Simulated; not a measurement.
The calculation used an electronic-structure code, DFT PBE, scalar-relativistic, plane waves, PAW. No spin polarisation.

A search for Mg₂ZnTeS₂ relaxed 18 candidates briefly (structure types from databases with the species swapped, cells proposed by chemical analogy and random cells on Wyckoff sites, of up to 12 atoms) and refined the best few, then tested the leader with random kicks and phonons.

The zero of energy is the elements' standard structures at the same level; no fitted shifts are applied.

Q: What did the search find?

A: Space group Cmc2_1 (No. 36), orthorhombic, a = 12.320 Å, b = 7.218 Å, c = 6.805 Å. Around Mg lie 3 S at 2.48 Å and 1 Te at 2.80 Å; Zn is surrounded by 2 S at 2.38 Å and 2 Te at 2.66–2.67 Å; Te is surrounded by 2 Zn at 2.66–2.67 Å and 2 Mg at 2.80 Å; around S lie 1 Zn at 2.38 Å and 3 Mg at 2.48 Å. It came from a cell proposed by chemical analogy (Cmc2_1). The next of the refined candidates, in Imm2 (No. 44), is level with it within the noise. Its phonons show no imaginary mode at Γ, the only point computed. With its atoms moved at random it came back.

```
Mg Zn Te S
1.0
     6.16002   -3.60882    0.00000
     6.16002    3.60882    0.00000
     0.00000    0.00000    6.80532
Mg Zn Te S
4 2 2 4
Direct
  0.83345 0.52814 0.98168
  0.47186 0.16655 0.98168
  0.52814 0.83345 0.48168
  0.16655 0.47186 0.48168
  0.19311 0.80689 0.02275
  0.80689 0.19311 0.52275
  0.83864 0.16136 0.13332
  0.16136 0.83864 0.63332
  0.50158 0.83069 0.11779
  0.16931 0.49842 0.11779
  0.83069 0.50158 0.61779
  0.49842 0.16931 0.61779
```

It is the lowest that this search found, not a proven ground state; larger cells weren't tried, and a mixture of other phases may lie lower. These runs have no spin–orbit coupling, which can matter for Te. Kohn–Sham gaps at this level usually fall short of measured ones. The missing spin–orbit coupling can work the other way here. The reference forms of S and Te are held partly by dispersion forces, which this level lacks. The runs of the search kept here took about 160 CPU minutes on Intel(R) Xeon(R) 6975P-C (Granite Rapids), a shared host. Some structure types and database cells were kept out of the candidates from the start, so a known form may be missing.
